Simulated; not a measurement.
A relaxed structure of InSb. Space group Fm-3m (No. 225), rock salt type. These are PBEsol (plane waves to 420 eV, PAW, scalar-relativistic) values and carry that method's errors.

```cif
data_InSb
_chemical_formula_sum 'In1 Sb1'
_space_group_name_H-M_alt 'P 1'
_space_group_IT_number 1
_cell_length_a 4.26764
_cell_length_b 4.26764
_cell_length_c 4.26764
_cell_angle_alpha 60.000
_cell_angle_beta 60.000
_cell_angle_gamma 60.000
loop_
_space_group_symop_operation_xyz
  'x, y, z'
loop_
_atom_site_label
_atom_site_type_symbol
_atom_site_fract_x
_atom_site_fract_y
_atom_site_fract_z
_atom_site_occupancy
In1 In 0.00000 0.00000 0.00000 1
Sb1 Sb 0.50000 0.50000 0.50000 1
```

```yaml
volume_per_atom: 27.48 Å³
density: 7.15 g/cm³
band_gap: no gap (metallic)
Density of states at the Fermi level: about 0.66 states/eV/atom (0.05 eV Fermi–Dirac broadening, 13×13×13 k-mesh)
shortest_distances: In–Sb 3.02 Å
k-mesh: 13×13×13
```

Band energies at high-symmetry points (eV from the Fermi level; labels of this space group; no spin-orbit coupling), from −5 eV up to 2.2 eV:

| point | energies |
|---|---|
| Γ | -0.16 -0.04 -0.04 -0.04 |
| X | -4.68 -3.31 -2.24 -2.24 |
| U | -4.17 -1.61 -0.43 |
| K | -4.17 -1.61 -0.43 |
| L | 0.38 0.38 |
| W | -3.72 -3.72 2.10 |

No spin polarisation in the result.

The run could not lose the symmetry of its start; a randomly shaken copy of 4 atoms returns to this structure.

The first start was generated by placing the elements on the sites of a structure type. Materials Project lists a structure of InSb in the same space group, Fm-3m (No. 225); the sites were not compared with it, nor with measured phases. Known forms of InSb include space group No. 216.
